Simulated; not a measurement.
SrBiIO2:
```
SrBiIO2
1.0
    2.95266    -6.85115     0.00000
    2.95266     6.85115     0.00000
    0.00000     0.00000     5.76482
Sr Bi I O
2 2 2 4
Direct
  0.90702   0.09298   0.75000
  0.09298   0.90702   0.25000
  0.57299   0.42701   0.75000
  0.42701   0.57299   0.25000
  0.24419   0.75581   0.75000
  0.75581   0.24419   0.25000
  0.26996   0.26996   0.00000
  0.73004   0.73004   0.00000
  0.73004   0.73004   0.50000
  0.26996   0.26996   0.50000
```

Relaxed with r²SCAN.

### Question
Give charges and volumes of the independent atoms from Bader basins, r²SCAN in a plane-wave PAW code.

### Answer


```json
[
 {"atom": "Sr1", "Bader charge (e)": "+1.61", "Bader volume (Å³)": "18.6"},
 {"atom": "Bi3", "Bader charge (e)": "+1.79", "Bader volume (Å³)": "21.7"},
 {"atom": "I5", "Bader charge (e)": "-0.77", "Bader volume (Å³)": "46.1"},
 {"atom": "O7", "Bader charge (e)": "-1.32", "Bader volume (Å³)": "15.2"}
]
```

Space group Cmcm. The first step of the workflow began from a Materials Project structure, measured or hypothetical; the Crystallography Open Database files this formula in space group No. 63, but the cells were not matched. Whether it is the stable phase at ambient conditions was not checked. The r²SCAN relaxation kept the symmetry of its start; whether a distortion lowers the energy is not shown. Scalar-relativistic: spin–orbit coupling is off unless named, which matters more the heavier the elements.

Potentials: the later of the program's two PAW sets.
